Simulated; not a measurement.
SrCd2P2:
```yaml
crystal:
  lattice:
    - [4.30908, 0.00000, 0.00000]
    - [-2.15454, 3.73177, 0.00000]
    - [0.00000, 0.00000, 7.18483]
  atoms:
    - { symbol: Sr, position: [0.00000, 0.00000, 0.00000] }
    - { symbol: Cd, position: [0.33333, 0.66667, 0.63517] }
    - { symbol: Cd, position: [0.66667, 0.33333, 0.36483] }
    - { symbol: P, position: [0.66667, 0.33333, 0.74745] }
    - { symbol: P, position: [0.33333, 0.66667, 0.25255] }
```

Relaxed with PBEsol. Special points in fractions of this cell's reciprocal vectors: Γ (0.000, 0.000, 0.000); M (0.500, 0.000, 0.000); K (0.333, 0.333, 0.000); A (0.000, 0.000, 0.500); L (0.500, 0.000, 0.500); H (0.333, 0.333, 0.500).

### Question
List the band energies nearest the valence-band maximum at these points for the unnamed program at the PBEsol with spin–orbit coupling level (PAW).

### Answer
In eV from the valence-band maximum; about four levels below and three above (degenerate sets whole), none deeper than 8.9 eV; points with the same levels are listed once.

```tsv
k	below	above
Γ	-0.03 -0.03 0.00 0.00	0.76 0.76 0.95 0.95
M	-2.06 -2.06 -1.38 -1.38	1.14 1.14 2.73 2.73
K	-2.09 -2.09 -1.78 -1.78	2.98 2.98 3.04 3.04
A	-0.68 -0.68 -0.63 -0.63	0.89 0.89 1.78 1.78
L	-1.01 -1.01 -0.91 -0.91	1.35 1.35 1.96 1.96
H	-1.68 -1.68 -1.67 -1.67	2.29 2.29 2.31 2.31
```

Space group P-3m1. The workflow started from a Materials Project entry (that database holds measured and hypothetical structures alike); the Crystallography Open Database copy checked does not list it. Its standing as an ambient phase is unchecked. Symmetry was held in the PBEsol relaxation; whether a distortion lowers the energy is not shown.

Potentials: the later of the program's two PAW sets.
